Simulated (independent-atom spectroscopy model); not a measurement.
Simulated: angle-resolved photoelectron peak ratio of a uniform film on a substrate, with effective attenuation lengths from TPP-2M inelastic mean free paths (nominal band gaps) corrected for elastic scattering by the single-scattering albedo, Dirac-Hartree-Slater cross sections, magic-angle geometry in the dipole approximation. Angles are from the surface normal. Film GaP (4.06 g/cm³) on SiO₂ (2.2 g/cm³), photon energy 9251.7 eV, peaks P 1s (film) and Si 1s (substrate).

Attenuation lengths: 10.6 nm for the film peak in the film, 11.0 nm for the substrate peak in the film and 15.2 nm in the substrate.

Q: The model is R = R∞·[1 − exp(−d/(L_f cos θ))]/exp(−d/(L_s cos θ)), with L_f and L_s the lengths of the film and substrate peaks in the film, and R∞ = 1.007 the ratio of the two bulk signals. How thick is the film?

| emission angle (°) | film/substrate ratio |
| --- | --- |
| 0 | 0.625 |
| 10 | 0.637 |
| 20 | 0.676 |
| 30 | 0.750 |
| 40 | 0.881 |
| 45 | 0.981 |
| 50 | 1.12 |
| 55 | 1.32 |

A: d = 5.2 nm. At normal emission 1 − exp(−d/L_f) = 0.387 and exp(−d/L_s) = 0.624, which gives R ≈ 0.625.
